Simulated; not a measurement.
input.yaml

```yaml
crystal:
  lattice:
    - [3.866076, -1.710553, 0.0]
    - [3.866076, 1.710553, 0.0]
    - [-2.801074, 0.0, 5.372651]
  atoms:
    - { symbol: Li, position: [0.5, 0.5, 0.5] }
    - { symbol: Cu, position: [0.5, 0.5, 0.0] }
    - { symbol: S, position: [0.873162, 0.873162, 0.734335] }
    - { symbol: S, position: [0.126838, 0.126838, 0.265665] }
basis:
  ecutwfc: 500
kpoints:
  mp_grid: { grid: [12, 12, 8] }
hamiltonian:
  xc: r2scan
scf:
  occupations: { method: gaussian, width: 0.1 }
output:
  forces: true
  stress: true
  eigenvalues: true
relax:
  adjacent_minimum: "off"
  f_tol: 0.02
  max_steps: 70
  cell: { stress_tol: 0.1 }
```

Run as
```bash
dft run input.yaml --threads 2 --pin off --max-ram 5120MiB --backend cpu --events-out ev --progress --plain --runs-dir out
```

All numbers below come from an electronic-structure code, DFT r2SCAN, scalar-relativistic, plane waves, PAW.

Part of what the program printed, abridged (iterations and final results):

```
SCF iter   1: F=—  HF=-8650.494562 eV  |F-HF|=—  |Δ(HF+E_count)|=         —  Δρ=2.00e-2  dr2=1.86e-1  dr2_τ=1.26e-2  ethr=1.77e-3  ⟨swp⟩=5.4  Hψ=31624  notcnv=0
SCF iter   2: F=—  HF=-8650.561454 eV  |F-HF|=—  |Δ(HF+E_count)|=   6.69e-2  Δρ=2.58e-2  dr2=2.77e-1  dr2_τ=2.45e-3  ethr=5.47e-4  ⟨swp⟩=2.0  Hψ=15665  notcnv=0  defer=15
SCF iter   3: F=—  HF=-8650.506813 eV  |F-HF|=—  |Δ(HF+E_count)|=   5.46e-2  Δρ=2.82e-3  dr2=2.95e-3  dr2_τ=2.59e-4  ethr=5.47e-4  ⟨swp⟩=2.0  Hψ=10846  notcnv=0  defer=15
SCF iter   4: F=—  HF=-8650.506488 eV  |F-HF|=—  |Δ(HF+E_count)|=   3.25e-4  Δρ=2.99e-4  dr2=4.81e-5  dr2_τ=6.18e-6  ethr=8.67e-6  ⟨swp⟩=2.0  Hψ=14421  notcnv=0  defer=15
SCF iter   5: F=—  HF=-8650.506509 eV  |F-HF|=—  |Δ(HF+E_count)|=   2.12e-5  Δρ=1.32e-4  dr2=8.63e-6  dr2_τ=5.46e-7  ethr=1.42e-7  ⟨swp⟩=2.0  Hψ=10017  notcnv=0  defer=15
SCF iter   6: F=—  HF=-8650.506512 eV  |F-HF|=—  |Δ(HF+E_count)|=   2.43e-6  Δρ=8.13e-5  dr2=2.70e-6  dr2_τ=2.57e-8  ethr=2.54e-8  ⟨swp⟩=2.3  Hψ=10350  notcnv=0  defer=15
SCF iter   7: F=—  HF=-8650.506512 eV  |F-HF|=—  |Δ(HF+E_count)|=   1.94e-7  Δρ=1.39e-5  dr2=1.09e-7  dr2_τ=1.62e-9  ethr=7.94e-9  ⟨swp⟩=2.2  Hψ=9737  notcnv=0  defer=15
SCF iter   8: F=-8650.506512 eV  HF=-8650.506512 eV  |F-HF|=1.49e-9  |Δ(HF+E_count)|=   2.01e-9  Δρ=1.72e-6  dr2=3.02e-9  dr2_τ=1.15e-10  ethr=2.94e-10  ⟨swp⟩=4.2  Hψ=22621  notcnv=0
SCF 1 converged in 8 iterations: F = -8650.506512 eV  dr2 = 3.02e-9
relax step   1: F+E_penalty+E_count = -8650.50651167 eV  Δ(F+E_penalty+E_count) = +0.000e0 eV  max|allowed force component| = 3.174e-1 eV/Å  Δτ_max = 0.0000 Å  P = -1.982 GPa  Ω = 71.060 Å³  (8 SCF iters, dr2 threshold 1.00e-7 eV, accepted)
Crystal: 4 atoms, lattice volume = 69.885 Å³
Basis set: ecut = 500 eV, 1791 PW (Γ), exchange–correlation on 128×128×180 points (64 copies of the dense FFT grid, shifted against one another)
Initial density: handed on by an earlier stage of this run
Initial wavefunctions: those handed on with the density
SCF iter   1: F=—  HF=-8650.510390 eV  |F-HF|=—  |Δ(HF+E_count)|=         —  Δρ=5.46e-3  dr2=1.38e-2  dr2_τ=1.04e-2  ethr=3.98e-5  ⟨swp⟩=1.0  Hψ=36911  notcnv=0
SCF iter   2: F=—  HF=-8650.527013 eV  |F-HF|=—  |Δ(HF+E_count)|=   1.66e-2  Δρ=4.91e-3  dr2=8.89e-3  dr2_τ=5.87e-5  ethr=3.98e-5  ⟨swp⟩=2.0  Hψ=13267  notcnv=0
SCF iter   3: F=—  HF=-8650.524823 eV  |F-HF|=—  |Δ(HF+E_count)|=   2.19e-3  Δρ=4.91e-4  dr2=1.67e-4  dr2_τ=1.43e-5  ethr=2.62e-5  ⟨swp⟩=2.0  Hψ=9954  notcnv=0
SCF iter   4: F=—  HF=-8650.524861 eV  |F-HF|=—  |Δ(HF+E_count)|=   3.85e-5  Δρ=2.86e-4  dr2=3.47e-5  dr2_τ=2.08e-6  ethr=4.91e-7  ⟨swp⟩=2.0  Hψ=10488  notcnv=0
SCF iter   5: F=—  HF=-8650.524862 eV  |F-HF|=—  |Δ(HF+E_count)|=   4.21e-7  Δρ=1.47e-4  dr2=9.99e-6  dr2_τ=9.80e-8  ethr=1.02e-7  ⟨swp⟩=2.0  Hψ=10043  notcnv=0
SCF iter   6: F=—  HF=-8650.524861 eV  |F-HF|=—  |Δ(HF+E_count)|=   6.10e-7  Δρ=4.07e-5  dr2=7.34e-7  dr2_τ=7.46e-9  ethr=2.94e-8  ⟨swp⟩=2.4  Hψ=9643  notcnv=0
SCF iter   7: F=-8650.524861 eV  HF=-8650.524861 eV  |F-HF|=2.67e-8  |Δ(HF+E_count)|=   6.27e-8  Δρ=9.29e-6  dr2=4.42e-8  dr2_τ=8.85e-10  ethr=1.18e-9  ⟨swp⟩=5.0  Hψ=30141  notcnv=0
SCF 2 converged in 7 iterations: F = -8650.524861 eV  dr2 = 4.42e-8
relax step   2: F+E_penalty+E_count = -8650.52486113 eV  Δ(F+E_penalty+E_count) = -1.835e-2 eV  max|allowed force component| = 1.477e-1 eV/Å  Δτ_max = 0.0203 Å  P = -0.939 GPa  Ω = 69.885 Å³  energy of the carried Pulay correction = +2.748e-4 eV  (7 SCF iters, dr2 threshold 4.00e-7 eV, accepted)
Crystal: 4 atoms, lattice volume = 68.986 Å³
Basis set: ecut = 500 eV, 1771 PW (Γ), exchange–correlation on 128×128×180 points (64 copies of the dense FFT grid, shifted against one another)
SCF iter   1: F=—  HF=-8650.523704 eV  |F-HF|=—  |Δ(HF+E_count)|=         —  Δρ=3.79e-3  dr2=6.44e-3  dr2_τ=4.03e-3  ethr=1.87e-5  ⟨swp⟩=1.0  Hψ=36317  notcnv=0
SCF iter   2: F=—  HF=-8650.529994 eV  |F-HF|=—  |Δ(HF+E_count)|=   6.29e-3  Δρ=3.51e-3  dr2=4.78e-3  dr2_τ=5.71e-5  ethr=1.87e-5  ⟨swp⟩=2.0  Hψ=12569  notcnv=0
SCF iter   3: F=—  HF=-8650.528848 eV  |F-HF|=—  |Δ(HF+E_count)|=   1.15e-3  Δρ=5.01e-4  dr2=1.59e-4  dr2_τ=2.21e-6  ethr=1.40e-5  ⟨swp⟩=2.0  Hψ=9788  notcnv=0
SCF iter   4: F=—  HF=-8650.528838 eV  |F-HF|=—  |Δ(HF+E_count)|=   9.75e-6  Δρ=1.81e-4  dr2=2.31e-5  dr2_τ=1.54e-6  ethr=4.69e-7  ⟨swp⟩=2.0  Hψ=9884  notcnv=0
SCF iter   5: F=—  HF=-8650.528852 eV  |F-HF|=—  |Δ(HF+E_count)|=   1.42e-5  Δρ=2.05e-4  dr2=2.06e-5  dr2_τ=7.74e-8  ethr=6.79e-8  ⟨swp⟩=2.2  Hψ=9669  notcnv=0
SCF iter   6: F=—  HF=-8650.528853 eV  |F-HF|=—  |Δ(HF+E_count)|=   1.22e-6  Δρ=3.95e-5  dr2=2.28e-6  dr2_τ=3.08e-8  ethr=6.05e-8  ⟨swp⟩=2.8  Hψ=10087  notcnv=0
SCF iter   7: F=—  HF=-8650.528853 eV  |F-HF|=—  |Δ(HF+E_count)|=   1.75e-8  Δρ=2.88e-5  dr2=8.95e-7  dr2_τ=6.14e-9  ethr=6.71e-9  ⟨swp⟩=2.9  Hψ=12009  notcnv=0
SCF iter   8: F=-8650.528853 eV  HF=-8650.528853 eV  |F-HF|=1.08e-8  |Δ(HF+E_count)|=   1.06e-7  Δρ=7.74e-6  dr2=4.29e-8  dr2_τ=2.06e-10  ethr=1.18e-9  ⟨swp⟩=5.0  Hψ=28160  notcnv=0
SCF 3 converged in 8 iterations: F = -8650.528853 eV  dr2 = 4.29e-8
relax step   3: F+E_penalty+E_count = -8650.52885309 eV  Δ(F+E_penalty+E_count) = -3.992e-3 eV  max|allowed force component| = 6.451e-3 eV/Å  Δτ_max = 0.0116 Å  P = +0.124 GPa  Ω = 68.986 Å³  energy of the carried Pulay correction = +4.880e-4 eV  (8 SCF iters, dr2 threshold 4.00e-7 eV, accepted)
Crystal: 4 atoms, lattice volume = 69.107 Å³
SCF iter   1: F=—  HF=-8650.528806 eV  |F-HF|=—  |Δ(HF+E_count)|=         —  Δρ=2.87e-4  dr2=3.84e-5  dr2_τ=7.09e-5  ethr=1.25e-7  ⟨swp⟩=2.0  Hψ=35305  notcnv=0
SCF iter   2: F=—  HF=-8650.528906 eV  |F-HF|=—  |Δ(HF+E_count)|=   1.00e-4  Δρ=2.15e-4  dr2=1.60e-5  dr2_τ=1.27e-7  ethr=1.13e-7  ⟨swp⟩=2.0  Hψ=12163  notcnv=0
SCF iter   3: F=—  HF=-8650.528904 eV  |F-HF|=—  |Δ(HF+E_count)|=   2.20e-6  Δρ=1.48e-4  dr2=1.01e-5  dr2_τ=8.10e-8  ethr=4.69e-8  ⟨swp⟩=2.0  Hψ=12159  notcnv=0
SCF iter   4: F=—  HF=-8650.528902 eV  |F-HF|=—  |Δ(HF+E_count)|=   1.58e-6  Δρ=5.89e-5  dr2=1.44e-6  dr2_τ=2.07e-8  ethr=2.96e-8  ⟨swp⟩=1.7  Hψ=7902  notcnv=0
SCF iter   5: F=-8650.528902 eV  HF=-8650.528902 eV  |F-HF|=4.65e-8  |Δ(HF+E_count)|=   3.16e-7  Δρ=9.27e-6  dr2=3.45e-8  dr2_τ=7.70e-10  ethr=3.18e-10  ⟨swp⟩=3.4  Hψ=27920  notcnv=0
SCF 4 converged in 5 iterations: F = -8650.528902 eV  dr2 = 3.45e-8
relax step   4: F+E_penalty+E_count = -8650.52890201 eV  Δ(F+E_penalty+E_count) = -4.892e-5 eV  max|allowed force component| = 5.281e-3 eV/Å  Δτ_max = 0.0016 Å  P = -0.010 GPa  Ω = 69.107 Å³  energy of the carried Pulay correction = +4.592e-4 eV  (5 SCF iters, dr2 threshold 1.08e-7 eV, accepted)
Initial wavefunctions: pseudopotential atomic-orbital guess (no wavefunctions were taken with the density)
SCF iter   1: F=—  HF=-8650.528500 eV  |F-HF|=—  |Δ(HF+E_count)|=         —  Δρ=6.94e-5  dr2=1.82e-7  dr2_τ=5.37e-7  ethr=1.67e-7  ⟨swp⟩=3.1  Hψ=48924  notcnv=0
SCF iter   2: F=—  HF=-8650.528518 eV  |F-HF|=—  |Δ(HF+E_count)|=   1.82e-5  Δρ=1.16e-4  dr2=6.44e-6  dr2_τ=3.57e-8  ethr=5.34e-10  ⟨swp⟩=2.9  Hψ=13113  notcnv=0
SCF iter   3: F=—  HF=-8650.528517 eV  |F-HF|=—  |Δ(HF+E_count)|=   1.09e-6  Δρ=9.82e-6  dr2=9.76e-8  dr2_τ=3.04e-9  ethr=5.34e-10  ⟨swp⟩=2.2  Hψ=12254  notcnv=0
SCF iter   4: F=—  HF=-8650.528517 eV  |F-HF|=—  |Δ(HF+E_count)|=   4.93e-8  Δρ=2.68e-5  dr2=2.91e-7  dr2_τ=2.64e-9  ethr=2.87e-10  ⟨swp⟩=2.0  Hψ=12170  notcnv=0  recentre
SCF iter   5: F=—  HF=-8650.528517 eV  |F-HF|=—  |Δ(HF+E_count)|=   7.95e-8  Δρ=1.29e-6  dr2=2.43e-9  dr2_τ=8.88e-11  ethr=2.87e-10  ⟨swp⟩=2.0  Hψ=12161  notcnv=0
SCF iter   6: F=-8650.528517 eV  HF=-8650.528517 eV  |F-HF|=8.73e-11  |Δ(HF+E_count)|=  3.58e-10  Δρ=3.07e-7  dr2=2.24e-11  dr2_τ=7.27e-12  ethr=1.00e-12  ⟨swp⟩=3.1  Hψ=28207  notcnv=0
SCF 5 converged in 6 iterations: F = -8650.528517 eV  dr2 = 2.24e-11
SCF converged after 6 iterations
Free energy (F): -8650.528517 eV
Harris-Foulkes:  -8650.528517 eV  (|F-HF|=8.73e-11)
Internal energy: -8650.524001 eV  (E = F + TS)
E sigma→0 (E₀):  -8650.526259 eV
Entropy (-TS):   -0.004516 eV (-1.129 meV/atom)
Fermi energy:    5.904417 eV
--- Per-component energies (eV) ---
  E_band       = -678.392829
  E_kinetic    = 533.269087
  E_local      = -6706.746383  (includes V_loc(G=0)·N_el)
  E_nonlocal   = 414.997205
  E_hartree    = 2949.687357
  E_xc         = -277.619183
  E_vxc        = -328.612714  (∫ρ·V_xc dr)
  E_paw        = -2914.870324  (= ΣΔE_a)
  E_vpaw       = -509.547667  (= ΣTr[D̂ρ^β])
  E_aug_tail   = 0.000048  (compensation charges beyond the density's cutoff)
  E_vtau       = 18.872973  (kinetic-family band-sum trace: ∫τ·v_τ [+ j·A + Jᵃ·Aᵃ] dr)
  E_ewald      = -2648.721167
  E_core_change = -0.520641  (= ΣΔE_core)
  E_smearing   = -0.004516  (= −TS)
--- Forces (eV/Å), atoms counted from 1 ---
  atom   1  Li     0.00000000     0.00000000     0.00000000
  atom   2  Cu     0.00000000     0.00000000     0.00000000
  atom   3  S     -0.00527329     0.00000000    -0.00272180
  atom   4  S      0.00527329     0.00000000     0.00272180
--- Stress (GPa, compression-positive) ---
       -0.004937       0.000000       0.037707
        0.000000      -0.027703       0.000000
        0.037707       0.000000      -0.008477
  P = ⅓ Tr σ = -0.0137 GPa (-0.137 kbar)
--- Band table (eV; the first three rows and the last of 320) ---
  k-point 0: bands = ["-111.0160", "-67.0739", "-67.0149", "-66.3860", "-40.8161", "-8.6312", "-6.3619", "-0.5258", "0.9494", "2.4902", "2.7323", "2.8859", "3.1673", "3.5661", "4.6058", "5.5533", "6.6812", "6.9825", "10.3217", "11.1137", "12.7942"]
  k-point 1: bands = ["-111.0160", "-67.0739", "-67.0149", "-66.3860", "-40.8161", "-8.5788", "-6.4856", "-0.3267", "0.9601", "2.4714", "2.7429", "2.8857", "3.1721", "3.6228", "4.5209", "5.4779", "6.3637", "7.1113", "10.3997", "11.2525", "12.7556"]
  k-point 2: bands = ["-111.0160", "-67.0739", "-67.0149", "-66.3860", "-40.8161", "-8.4284", "-6.7951", "0.1804", "0.9865", "2.4308", "2.7842", "2.8851", "3.1971", "3.7680", "4.3390", "5.2818", "5.5872", "7.4061", "10.5362", "11.5926", "12.7810"]
  k-point 319: bands = ["-111.0160", "-67.0739", "-67.0149", "-66.3861", "-40.8157", "-8.3685", "-6.1821", "-0.4258", "0.9037", "1.3629", "2.0110", "2.7642", "2.9400", "3.5676", "4.4327", "4.8523", "6.6033", "6.7031", "10.0724", "11.7531", "12.8949"]
--- Relaxed structure (4 steps of the walk, 4 accepted, 1 SCFs on fresh bases) ---
  F+E_penalty+E_count = -8650.52851720 eV   max|allowed force component| = 5.273e-3 eV/Å   (the final SCF, on the basis selected at the relaxed cell)
  cell:  # Å, volume = 69.1069 Å³
    - [3.76754887, -1.68844413, 0.01304505]
    - [3.76754887, 1.68844413, 0.01304505]
    - [-2.71155990, 0.0, 5.42243397]
  atoms:
    - { symbol: Li, position: [0.5, 0.5, 0.49999999] }
    - { symbol: Cu, position: [0.49999999, 0.49999999, 0.0] }
    - { symbol: S, position: [0.87574574, 0.87574574, 0.74038707] }
    - { symbol: S, position: [0.12425425, 0.12425425, 0.25961292] }
```

The relaxation met its thresholds.

It took 68 s on 2 threads of Intel(R) Xeon(R) 6975P-C (Granite Rapids) (shared host), peak memory 1 GiB.